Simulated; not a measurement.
A vibration from a frozen displacement in ZrH

These are results of DFT PBE, scalar-relativistic, plane waves, PAW, not measurements. The runs took a 420 eV cutoff, a Γ-centred 14×14×10 mesh and Gaussian smearing (0.15 eV). No spin polarisation. Energies are free energies at this smearing, counted from the undisturbed cell; pressure is positive in compression.

Reference structure (as given, not relaxed at this level; it stands at 1.1 GPa, and it needn't be the usual structure):

```
CELL_PARAMETERS angstrom
3.24279 0.00000 0.00000
0.00000 3.24279 0.00000
0.00000 0.00000 4.94800
ATOMIC_POSITIONS crystal
Zr 0.00000 0.50000 0.00000
Zr 0.50000 0.00000 0.50000
H 0.00000 0.00000 0.75000
H 0.00000 0.00000 0.25000
```

Every Zr atom is moved by x along the Cartesian unit vector (0.707, -0.707, 0.000); the cell and all other atoms stay fixed. The cell's volume is 52.03 Å³; the moved atoms weigh 182.448 u together and the others 2.016 u. Some rows repeat others by symmetry and weren't run.

```
  x (Å)  ΔE (meV/cell) total force on the moved atoms along the move (eV/Å) pressure (GPa)
-0.2000         199.61                                                1.9581          2.0439
-0.1750         153.51                                                1.7289          1.8153
-0.1500         113.21                                                1.4934          1.6156
-0.1250          78.88                                                1.2527          1.4456
-0.1000          50.61                                                1.0075          1.3057
-0.0500          12.70                                                0.5073          1.1181
 0.0000           0.00                                                0.0000          1.0553
 0.0500          12.70                                               -0.5073          1.1181
 0.1000          50.61                                               -1.0075          1.3057
 0.1250          78.88                                               -1.2527          1.4456
 0.1500         113.21                                               -1.4934          1.6156
 0.1750         153.51                                               -1.7289          1.8153
 0.2000         199.61                                               -1.9581          2.0439
```

What frequency belongs to this motion?

The force constant is k = −dF/dx = 10.146 eV/Å², from the parabola through x = -0.0500, 0 and 0.0500. In every cell the moved atoms swing against the rest, so the mass is μ = m₁m₂/(m₁ + m₂) = 1.994 u, and ν̃ = 521.5 cm⁻¹ × √(|k|/μ) = 1176 cm⁻¹, at this cell's pressure of 1.1 GPa. The pattern needn't be a normal mode: ν̃² is then a weighted mean of the squared nonzero frequencies at the zone centre of this cell, so it lies between the lowest and the highest of them.

How far does the harmonic law reach?

At x = -0.200 Å, kx²/2 = 202.91 meV against the computed 199.61 meV (-1.6 %): the well is still close to harmonic there.

The pressure changes with x². What does that say about the frequency under compression?

With E = k(V)x²/2, k ∝ V^(−2γ) and x scaling with the cell as V^(1/3), P − P0 = −∂E/∂V = (2γ − 2/3) ΔE/V. At x = 0.1000 Å, V(P − P0) = 52.03 × 0.25038 / 160.2 eV = 81.31 meV and ΔE = 50.61 meV, so γ = 1/3 + V(P − P0)/(2ΔE) = 1.14. This is the Grüneisen parameter of the motion under uniform scaling of the cell: shrinking the cell evenly by 1 % in volume raises the frequency by about 1.14 %.

In a metal these slopes depend on the k mesh and the smearing.

Run times: 7 of the runs behind this (PBE single point; inputs of 4 atoms) took 4.7 to 9 s of wall time each (median 8.5 s), on one thread (processor not recorded). Launch command: `dft run input.yaml --threads 1 --pin off --max-ram 1228MiB --backend cpu --events-out ev --progress --plain --runs-dir out`. The program was a development build.
